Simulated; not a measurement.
Cs₂ScAgCl₆ in space group Fm-3m (No. 225; Cs on 8c, Sc on 4a, Ag on 4b, Cl on 24e) at seven volumes, DFT-r²SCAN with PAW potentials, atoms relaxed at each in a fixed cubic cell. One row is withheld.

| V (Å³/atom) | P (GPa) |
|---|---|
| 26.100 | 3.72 |
| 26.961 | 2.24 |
| 27.821 | 1.01 |
| 28.682 | 0.00 |
| 29.542 | -0.82 |
| 30.403 | -1.49 |
| 31.263 | ? |

Fit the shown pressures and predict the withheld one.

P = (3/2)B₀(x^(7/2) − x^(5/2))[1 + (3/4)(B′ − 4)(x − 1)] with x = (V₀/V)^(2/3). Least squares on the six rows gives V₀ = 28.687 Å³/atom, B₀ = 30.2 GPa, B′ = 5.61. At V = 31.263, x = 0.9443 and P = -2.04 GPa. The run itself gave -2.03 GPa.

The first step of the workflow began from a Materials Project structure, measured or hypothetical; the Crystallography Open Database copy checked does not list it. Its standing as an ambient phase is unchecked. Symmetry was held in the r²SCAN relaxation; its stability against distortions is not shown here. No spin polarisation was allowed. Scalar-relativistic: spin–orbit coupling is off unless named, which matters more the heavier the elements.

Potentials: the later of the program's two PAW sets.
